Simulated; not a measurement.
RbCl (rock salt)

```
RbCl
1.0
    0.00000     3.30692     3.30692
    3.30692     0.00000     3.30692
    3.30692     3.30692     0.00000
Cl Rb
1 1
Direct
  0.00000   0.00000   0.00000
  0.50000   0.50000   0.50000
```

The slice is a {111} plane (indices of the conventional cell) through the point (0.500, 0.500, 0.500) (fractional), spanned by u = [100] and v = [-1 2 0] in vectors of this cell: u (4.68 Å) and v (8.10 Å, at 90° to u). It covers one period; positions are fractions (u, v).

Calculation: r2SCAN (plane waves to 500 eV, PAW, scalar-relativistic). k mesh 9×9×9. Inside the PAW spheres the values are not all-electron values, and peaks at nuclei hang on which shells count as valence. RbCl was relaxed with its symmetry unable to fall.

Problem. Predict the map of the valence electron density on the slice.

Solution. 
```
|998520002589|
|886310001368|
|553100100135|
|211000100011|
|000000000000|
|100011211000|
|100135553100|
|001368886310|
|002589998520|
|002699899620|
|002589998520|
|001368886310|
|100135553100|
|100011211000|
|000000000000|
|211000100011|
|553100100135|
|886310001368|
|998520002589|
|899620002699|
```
Scale: ten equal steps from -1.92 (start of '0') to 0.32 (end of '9'), in the order '0123456789'. Values: log₁₀ of the valence density in e/Å³. The map has 12 points along u (one character each, u = 0 at the left) and 20 along v (v = 0 in the bottom row). The scale is logarithmic, as a density can span decades between atoms and voids.
